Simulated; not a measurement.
hypothetical SnO2 (space group P4_2/nmc)

```
CELL_PARAMETERS angstrom
      3.55777     0.00000     0.00000
      0.00000     3.55777     0.00000
      0.00000     0.00000     5.40266
ATOMIC_POSITIONS crystal
  Sn 0.00000 0.00000 0.00000
  Sn 0.50000 0.50000 0.50000
  O  0.00000 0.50000 0.18202
  O  0.00000 0.50000 0.68202
  O  0.50000 0.00000 0.31798
  O  0.50000 0.00000 0.81798
```

All values below come from PBEsol (plane waves to 420 eV, PAW, scalar-relativistic). Harmonic phonons by density-functional perturbation theory on a 10×10×6 k mesh, in cm⁻¹; i marks imaginary ones, q is in fractions of the reciprocal vectors of the cell shown, and the three acoustic modes at Γ are left out. The non-analytic (LO-TO) term is not included, so polar modes at Γ have their transverse values. The program warned that its band solver left a few bands short of their tolerance. SnO2 was placed on the given prototype; in this space group it isn't among the measured cells at hand, so it is a hypothetical phase, unless it forms under other conditions; the measured ambient cells at hand have space group No. 136. SnO2 was relaxed with its symmetry unable to fall.

Task: Is the structure dynamically stable at Γ, X = (0.5, 0.0, 0.0), M = (0.5, 0.5, 0.0), Z = (0.0, 0.0, 0.5)?

Result: Unstable at this level: the lowest mode is 146i cm⁻¹ at M = (0.5, 0.5, 0.0).

Task: List the wavenumbers at Γ, X = (0.5, 0.0, 0.0), M = (0.5, 0.5, 0.0), Z = (0.0, 0.0, 0.5), with degeneracies.

Result: 
| q | wavenumbers (cm⁻¹) |
|---|---|
| Γ | 29i (×2), 135 (×2), 204, 288, 358 (×2), 365, 554, 559 (×2), 568, 703 (×2) |
| X = (0.5, 0.0, 0.0) | 97 (×2), 116 (×2), 216 (×2), 268 (×2), 271 (×2), 366 (×2), 530 (×2), 639 (×2), 678 (×2) |
| M = (0.5, 0.5, 0.0) | 146i (×2), 188 (×2), 196 (×2), 223 (×2), 230 (×2), 393 (×2), 531 (×2), 629 (×2), 673 (×2) |
| Z = (0.0, 0.0, 0.5) | 42i (×2), 33i (×2), 138 (×2), 149 (×2), 360 (×2), 474 (×2), 560 (×2), 569 (×2), 703 (×2) |
